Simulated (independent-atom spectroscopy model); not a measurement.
Calculated for a thin film: kinematic factor at the mean atomic weight, Rutherford cross section in the laboratory frame with L'Ecuyer screening, area = atoms × cross section. Energy loss, isotope splitting and nuclear resonances are left out, resolution is ideal, and atoms about as light as the ion give no peak. Conditions: 3 MeV ⁷Li ions, scattering angle 170°.

Question: Which composition gives this spectrum?

```
energy (keV)  relative intensity
        1956                30.9
        2066                75.1
        2182               100.0
```

In this model the signal per atom, relative to the largest, is 0.618 for the peak at 1956, 0.751 for the peak at 2066, 1.00 for the peak at 2182.

A. SrZn₂As₂
B. Sr₂Zn₂As
C. Sr₂ZnAs₂
D. Sr₂Zn₂As₃

Answer: C. Assignments: 1956 Zn, 2066 As, 2182 Sr. Intensity over signal per atom gives Zn 30.9/0.618 ≈ 50, As 75.1/0.751 ≈ 100, Sr 100.0/1.00 ≈ 100, in the ratio 1 : 2 : 2.
